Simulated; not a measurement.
## Does relaxation matter for the field gradients of PbSe with Li replacing Pb?

Start: a supercell of PbSe (rock salt type, Fm-3m) built from an entry of the Crystallography Open Database (COD), with all atoms left at the host's positions.

Space group Fm-3m (No. 225); a = 18.3639 Å.

```
site  Wyckoff  site symmetry       x       y       z
  Li       4a           m-3m  0.0000  0.0000  0.0000
 Pb2      48h           m.m2  0.1667  0.1667  0.0000
 Pb5      32f            .3m  0.3333  0.1667  0.1667
Pb15      24e           4m.m  0.5000  0.5000  0.3333
Se28      32f            .3m  0.1667  0.1667  0.1667
Se30      24e           4m.m  0.5000  0.5000  0.1667
Se32      48i           m.m2  0.5000  0.3333  0.3333
Se41       4b           m-3m  0.5000  0.5000  0.5000
```

One atom of each set is listed; the run and its k-mesh use a cell of 54 atoms with edges of 12.99, 12.99, 12.99 Å.

Level of theory: DFT, PBE, plane waves and PAW, scalar-relativistic, 420 eV cutoff, Γ-centred 2×2×2 k-points, Fermi–Dirac smearing 0.01 eV, cell charge -1.

The largest force at the start is 0.21 eV/Å. Relaxing the ions at fixed cell moves them by 0.104 Å at most (atom 36, Se) and 0.045 Å rms.

| site | moved (Å) | first shell before | first shell after | V_zz before (10²¹ V/m²) | η before |
| --- | --- | --- | --- | --- | --- |
| Li | 0.000 | 6 Se at 3.06 Å | 6 Se at 2.96 Å | 0.00 | – |
| Pb2 | 0.050 | 6 Se at 3.06 Å | 6 Se at 3.03–3.09 Å | 2.20 | 0.56 |
| Pb5 | 0.013 | 6 Se at 3.06 Å | 6 Se at 3.05–3.06 Å | 0.009 | 0.00 |
| Pb15 | 0.041 | 6 Se at 3.06 Å | 6 Se at 3.07–3.12 Å | -2.46 | 0.00 |
| Se28 | 0.007 | 6 Pb at 3.06 Å | 6 Pb at 3.06–3.07 Å | -0.13 | 0.00 |
| Se30 | 0.104 | 5 Pb at 3.06 Å, 1 Li at 3.06 Å | 1 Li at 2.96 Å, 5 Pb at 3.03–3.12 Å | -6.50 | 0.00 |
| Se32 | 0.011 | 6 Pb at 3.06 Å | 6 Pb at 3.05–3.09 Å | 0.85 | 0.14 |

(1) How do the gradients change?

Answers

(1) 

```tsv
site	V_zz after	η after	change of V_zz
Li	0.00	–	0.00
Pb2	1.43	0.13	-0.77
Pb5	0.081	0.00	+0.07
Pb15	2.06	0.00	+4.52
Se28	0.59	0.00	+0.72
Se30	-7.49	0.00	-0.99
Se32	-1.55	0.25	–
```

The largest change of V_zz along a kept axis is on Pb15, from -2.46 to 2.06. In per cent, |V_zz| changes by -35 on Pb, +15 on Se (all sites that start above 0.5, bar those whose gradient vanishes or changes sign or whose main axis turns by over 40°). On Pb2 V_xx and V_yy change places (or their axes turn by over 50°), so the two values of η hide a larger change. V_zz changes sign on Pb15 (same axis), Se28 (same axis). On Se32 the largest principal value lies along another axis in the second run, so the two V_zz can't be compared directly. Other sites without a gradient aren't listed.

The defect repeats with the cell of 54 atoms, so it feels its images: sites between two images don't show the values beside a lone defect, and zeros or small values of η there can come from the images' arrangement. A uniform background compensates the cell's charge. Spin–orbit coupling is left out, which by the program's warning shifts gradients at and beside heavy atoms such as Pb by some per cent, and by up to a factor of two. With a gap of 0.4 eV on this mesh, small gradients can still move by 0.1 × 10²¹ V/m² or more as the k-mesh gets denser.
Before: The neighbours have not yet relaxed around the defect (largest force 0.21 eV/Å), so a real crystal will differ.
After: The relaxation keeps the site symmetry m-3m of the start, so the impurity can't leave its site; a start off the site could end lower.

Time and hardware: of two timed runs behind this (inputs of 54 atoms), the shorter took 2 min of wall time and the longer 4.9 min, on 4 threads of Arm Neoverse V1. Launch command: `dft run input.yaml --threads 4 --pin off --max-ram 10240MiB --backend cpu --events-out ev --progress --plain --runs-dir out`. The machines were shared, and the program was a development build.
